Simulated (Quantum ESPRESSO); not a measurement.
Electric field gradients in LaOF (changed cell)

```yaml
crystal:
  lattice:
    - [4.04889, 0.00000, 0.00000]
    - [0.00000, 4.04889, 0.00000]
    - [0.00000, 0.00000, 5.87206]
  atoms:
    - { symbol: La, position: [0.50000, 0.00000, 0.71590] }
    - { symbol: La, position: [0.00000, 0.50000, 0.28410] }
    - { symbol: O, position: [0.00000, 0.00000, 0.50000] }
    - { symbol: O, position: [0.50000, 0.50000, 0.50000] }
    - { symbol: F, position: [0.50000, 0.50000, 0.00000] }
    - { symbol: F, position: [0.00000, 0.00000, 0.00000] }
```
The cell was made here from a computed Materials Project entry: strained by +1 % along the unique axis and by -0.5 % across it, atoms relaxed (PBE without dispersion, pw.x of a modified build of Quantum ESPRESSO, symmetry kept). The parent is LaOF in P4/nmm; whether this form has been observed was not checked. Stability against distortions was not tested. The run has no spin polarisation.

Computed: field gradients by PBE PAW (JTH datasets; density from pw.x of Quantum ESPRESSO, gradients reconstructed from it by a script), 30 Ha, k-mesh 6×6×4 through Γ.

```
site             site symmetry  Vzz (10²¹ V/m²)   η_Q   ∣C_Q∣ (MHz)
---------------  -------------  ---------------  ----  ------------
La (atoms 1, 2)            4mm             2.39  0.00  11.5 (¹³⁹La)
O (atoms 3, 4)            -4m2             0.20  0.00    0.12 (¹⁷O)
F (atoms 5, 6)            -4m2             0.43  0.00             –
```

Quadrupole moments taken as inputs (sizes, barn, from the tables of PySCF and pymatgen): ¹³⁹La 0.2, ¹⁷O 0.0256.

Convention: |Vzz| is the largest principal value, η_Q = (Vxx − Vyy)/Vzz, |C_Q| = |eQVzz/h|. Cores are frozen. Against all-electron runs on small test molecules, this scheme's |Vzz| missed by −2 to +6 % on O, −6 to +4 % (−29 % in KF) on F. La had no test against all-electron runs. Spin–orbit coupling is left out, a limit on La. Static lattice: thermal averaging is not included.
